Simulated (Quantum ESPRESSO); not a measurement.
**PbO: field gradients at the nuclei**

```yaml
crystal:
  lattice:
    - [6.10138, 0.00000, 0.00000]
    - [0.00000, 5.62115, 0.00000]
    - [0.00000, 0.00000, 4.72826]
  atoms:
    - { symbol: Pb, position: [0.22295, 0.01534, 0.75000] }
    - { symbol: Pb, position: [0.77705, 0.98466, 0.25000] }
    - { symbol: Pb, position: [0.22295, 0.48466, 0.25000] }
    - { symbol: Pb, position: [0.77705, 0.51534, 0.75000] }
    - { symbol: O, position: [0.87150, 0.90499, 0.75000] }
    - { symbol: O, position: [0.12850, 0.09501, 0.25000] }
    - { symbol: O, position: [0.87150, 0.59501, 0.25000] }
    - { symbol: O, position: [0.12850, 0.40499, 0.75000] }
```
The geometry is a computed Materials Project entry, not a measured one. It is PbO in Pbcm; whether this form has been observed was not checked. Stability against distortions was not tested. Forces on the atoms reach 0.30 eV/Å at this level.

Computed: field gradients by PBE PAW (JTH datasets; density from pw.x of a modified build of Quantum ESPRESSO, gradients reconstructed from it by a script), 22.5 Ha, k-mesh 4×4×5 through Γ.

```
site                   site symmetry  Vzz (10²¹ V/m²)   η_Q  ∣C_Q∣ (MHz)
---------------------  -------------  ---------------  ----  -----------
Pb (atoms 1, 2, 3, 4)              m           -34.76  0.37            –
O (atoms 5, 6, 7, 8)               m             3.63  0.30   2.25 (¹⁷O)
```

Quadrupole moments taken as inputs (sizes, barn, from the tables of PySCF and pymatgen): ¹⁷O 0.0256.

Principal values are ordered |Vxx| ≤ |Vyy| ≤ |Vzz|, η = (Vxx − Vyy)/Vzz, and C_Q = eQVzz/h is given by its size. Cores are frozen. Against all-electron runs on small test molecules, this scheme's |Vzz| missed by −2 to +6 % on O. Pb had no test against all-electron runs. Spin–orbit coupling is left out, a limit on Pb.
